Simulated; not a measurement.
# RbBi: what symmetry allows forces and stress to be

```
CELL_PARAMETERS angstrom
4.50887 0.00000 0.00000
0.00000 4.65045 -0.09371
0.00000 -0.07718 3.77545
ATOMIC_POSITIONS crystal
Rb 0.46798 0.50000 0.50000
Bi 0.03202 0.00000 0.00000
```

The calculation used DFT PBEsol, scalar-relativistic, plane waves, PAW.

Plane waves to 420 eV, a k mesh through Γ of 8×8×10 on the computed 2-atom cell and Gaussian smearing (0.10 eV); no spin polarisation.

This distorted cell has space group P2, with 2 operations.

Task: Without a calculation: in which directions can each atom feel a force?

Result: A force must be left unchanged by every operation that keeps its atom in place, so it lies in the space that those operations leave fixed. Atoms that the group maps onto each other feel forces of one size.
```json
{"atom": "Rb1", "site symmetry": "2", "operations at the site": "2", "equivalent to atom": "1", "allowed force (Cartesian)": "along (1.00, 0.00, 0.00)"}
{"atom": "Bi2", "site symmetry": "2", "operations at the site": "2", "equivalent to atom": "2", "allowed force (Cartesian)": "along (1.00, 0.00, 0.00)"}
```

That leaves 2 independent force components of 6, tied by 1 condition that the forces sum to zero, so 1 remains. A relaxation in this cell that keeps the symmetry moves the atoms in these directions alone.

Task: And the stress tensor?

Result: It must be invariant under the point group, which leaves 4 independent components: xz, xy vanish.

Task: Do the computed values obey this?

Result: Yes. Forces (eV/Å):
```
Rb1  0.519  0.000  0.000
Bi2 -0.519  0.000  0.000
```

Stress (GPa, compression positive, xx yy zz yz xz xy): 0.03 1.41 -2.14 0.77 0.00 0.00. The program imposes the same operations on density, forces and stress, so this confirms the analysis and is no independent test of the calculation.

Spin–orbit coupling is left out, which can shift energies with elements as heavy as these.

The PBEsol single point behind this (2 atoms in its input) took 64 s (wall time) on one thread (processor not recorded). Launch command: `dft run input.yaml --threads 1 --pin off --max-ram 1331MiB --backend cpu --events-out ev --progress --plain --runs-dir out`. The program was a development build.
